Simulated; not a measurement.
**Formation energy of RaTe (zincblende structure)**

Level of theory: DFT, r²SCAN, scalar-relativistic, no spin polarisation; plane waves to 600 eV with PAW datasets, 6×6×6 k-mesh, Gaussian smearing of 0.05 eV. The datasets are the program's generated set soft_2.

This is a trial structure: the heavier alkaline earths' oxides and chalcogenides take the rock-salt structure.

The structure is cubic, space group F-43m (No. 216). Conventional cell: a = 8.037 Å, b = 8.037 Å, c = 8.037 Å, α = 90.00°, β = 90.00°, γ = 90.00°. Ra (site symmetry -43m) has 4 Te at 3.48 Å as nearest neighbours. Te (site symmetry -43m) is surrounded by 4 Ra at 3.48 Å. (Shells end 15 % past the nearest neighbour.)

The elements were computed in their standard states with the same datasets, cutoff and functional (metals past bismuth relaxed, though not below 94.5 % of their measured volumes, the rest of the way estimated from pressure and bulk modulus). Absolute energies hang on the potentials; compare differences alone.

Energy of the relaxed cell (2 atoms, smearing extrapolated to zero): -22365.625 eV. Elements, in eV/atom: Ra -15367.428, Te -6994.823.

Question: What is the formation energy?

Answer: [-22365.625 − (1 × -15367.428 + 1 × -6994.823)] / 2 = -1.69 eV/atom, or -163 kJ per mole of atoms.

The value is for 0 K, without zero-point energy. A negative value shows stability against the elements alone, not against other compounds or structures.

Bader charges against formal ones: Ra +1.47 (+2), Te −1.47 (−2). The cations give up 73 % of the formal charge; Bader charges stay under formal ones because the anions' density reaches into the cations' basins.

Formal charges Ra²⁺, Te²⁻ balance and leave closed shells on every ion, so a band insulator is expected, and the gap is 2.46 eV.

Semilocal functionals underestimate band gaps, commonly by a third or more. No spin–orbit coupling, a notable omission for heavy elements.

Cost: 6 of the runs behind this (r2SCAN single point; inputs of 2 atoms) took 3.3 to 18 s of wall time each (median 3.8 s), on 2 threads of AMD EPYC 9R45 (Zen 5). Launch command: `dft run input.yaml --threads 2 --pin off --max-ram 3072MiB --backend cpu --events-out ev --progress --plain --runs-dir out`. The hosts were shared, so the times are rough. The program was a development build.
